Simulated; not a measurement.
TiRh:
```
TiRh
1.0
    2.96556     0.00000     0.00000
    0.00000     2.96556     0.00000
    0.00000     0.00000     3.40737
Ti Rh
1 1
Direct
  0.50000   0.50000   0.50000
  0.00000   0.00000   0.00000
```

Relaxed with PBE. Special points in fractions of this cell's reciprocal vectors: Γ (0.000, 0.000, 0.000); X (0.000, 0.500, 0.000); M (0.500, 0.500, 0.000); Z (0.000, 0.000, 0.500); R (0.000, 0.500, 0.500); A (0.500, 0.500, 0.500).

Question: List the band energies nearest the Fermi level at these points for PBE with spin–orbit coupling (plane waves, PAW).

Answer: In eV from the Fermi level; about four levels below and three above (degenerate sets whole), none deeper than 8.9 eV; points with the same levels are listed once.

```csv
k,below,above
Γ,-2.36 -2.36 -1.61 -1.61,0.23 0.23 1.27 1.27
X,-0.87 -0.87 -0.28 -0.28,0.68 0.68 1.33 1.33
M,-4.14 -4.14 -0.33 -0.33,0.79 0.79 1.45 1.45
Z,-1.25 -1.25 -1.25 -1.25 -0.62 -0.62,0.84 0.84 0.90 0.90
R,-2.99 -2.99 -1.45 -1.45,0.20 0.20 0.46 0.46
A,-1.04 -1.04 -0.30 -0.30,2.20 2.20 2.91 2.91
```

Space group P4/mmm (L1₀ or tetragonal B2). The workflow started from a Materials Project entry (that database holds measured and hypothetical structures alike); the Crystallography Open Database files this formula in space group No. 123, but the cells were not matched. Its standing as an ambient phase is unchecked. The cell was relaxed with PBE under the symmetry of its start; of distortions, only those at the zone centre were tested. The run is not spin-polarised.

Potentials: the later of the program's two PAW sets.
